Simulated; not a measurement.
Rb2MnF5:
```yaml
crystal:
  lattice:
    - [-4.25758, 4.25758, 4.15428]
    - [4.25758, -4.25758, 4.15428]
    - [4.25758, 4.25758, -4.15428]
  atoms:
    - { symbol: Rb, position: [0.50000, 0.00000, 0.00000] }
    - { symbol: Rb, position: [0.50000, 0.50000, 0.50000] }
    - { symbol: Mn, position: [0.00000, 0.00000, 0.00000] }
    - { symbol: F, position: [0.25000, 0.25000, 0.00000] }
    - { symbol: F, position: [0.78154, 0.00000, 0.78154] }
    - { symbol: F, position: [0.21846, 0.00000, 0.21846] }
    - { symbol: F, position: [0.50000, 0.71846, 0.21846] }
    - { symbol: F, position: [0.50000, 0.28154, 0.78154] }
    - { symbol: Rb, position: [0.00000, 0.50000, 0.00000] }
    - { symbol: Rb, position: [0.00000, 0.00000, 0.50000] }
    - { symbol: Mn, position: [0.50000, 0.50000, 0.00000] }
    - { symbol: F, position: [0.75000, 0.75000, 0.00000] }
    - { symbol: F, position: [0.28154, 0.50000, 0.78154] }
    - { symbol: F, position: [0.71846, 0.50000, 0.21846] }
    - { symbol: F, position: [0.00000, 0.21846, 0.21846] }
    - { symbol: F, position: [0.00000, 0.78154, 0.78154] }
```
The run is spin-polarised.

Relaxed with r²SCAN. It ended antiferromagnetic, with opposite moments on the two Mn atoms.

Question: Give the charges of the independent atoms from Bader basins, with the unnamed program at the r²SCAN level (PAW).

Answer: 

```csv
atom,Bader charge (e)
Rb1,+0.92
Mn3,+1.98
F4,-0.82
F5,-0.75
Mn11,+1.98
```

Space group P4/mmm. The workflow started from a Materials Project entry (that database holds measured and hypothetical structures alike); the Crystallography Open Database copy checked does not list it. Whether it is the stable phase at ambient conditions was not checked. The cell was relaxed with r²SCAN under the symmetry of its start, as lowered by the spin order; whether a distortion lowers the energy is not shown. Magnetic state: antiferromagnetic, chosen from 5 collinear starts compared on coarse meshes (ties went to the first, and starts can fall back to one state), not a proven ground state. Other orbital occupations within this spin state were not tried. No Hubbard U is applied.

Potentials: the later of the program's two PAW sets.
